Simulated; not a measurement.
The relaxed structure here is a generated cell of Pt: the first start was made by placing the elements on the sites of a structure type, and the end was not matched to a known phase here, so it may be hypothetical. Known forms of Pt include space group No. 225.

The end point of a relaxation of Pt. Computed with PBEsol (plane waves to 420 eV, PAW, scalar-relativistic).

```cif
data_Pt8
_chemical_formula_sum 'Pt8'
_space_group_name_H-M_alt 'P 1'
_space_group_IT_number 1
_cell_length_a 5.91444
_cell_length_b 5.91444
_cell_length_c 5.91444
_cell_angle_alpha 109.471
_cell_angle_beta 109.471
_cell_angle_gamma 109.471
loop_
_space_group_symop_operation_xyz
  'x, y, z'
loop_
_atom_site_label
_atom_site_type_symbol
_atom_site_fract_x
_atom_site_fract_y
_atom_site_fract_z
_atom_site_occupancy
Pt1 Pt 0.27646 0.27646 0.27646 1
Pt2 Pt 0.50000 0.00000 0.22354 1
Pt3 Pt 0.00000 0.22354 0.50000 1
Pt4 Pt 0.22354 0.50000 0.00000 1
Pt5 Pt 0.72354 0.72354 0.72354 1
Pt6 Pt 0.50000 0.00000 0.77646 1
Pt7 Pt 0.00000 0.77646 0.50000 1
Pt8 Pt 0.77646 0.50000 0.00000 1
```

Question: Determine the symmetry and give the standard cell with its independent sites.

Answer: Space group Ia-3 (No. 206); a = 6.8294 Å, b = 6.8294 Å, c = 6.8294 Å, α = 90.00°, β = 90.00°, γ = 90.00°

```
atom  site  symmetry       x       y       z
----  ----  --------  ------  ------  ------
Pt     16c       .3.  0.1382  0.1382  0.1382
```

This is the AFLOW prototype A_cI16_206_c (as in Si).

Question: Give the shortest distances between elements (the closest pairs, up to four, under 3.6 Å).

Answer: Pt–Pt 2.43 Å.

| Quantity | Result |
|---|---|
| Volume per atom | 19.91 Å³ |
| Density | 16.27 g/cm³ |
| Band gap | no gap (metallic) |
| Density of states at the Fermi level | about 1.7 states/eV/atom (0.05 eV Fermi–Dirac broadening, 10×10×10 k-mesh) |

No spin polarisation in the result.

The run could not lose the symmetry of its start, so the end can be a saddle point.
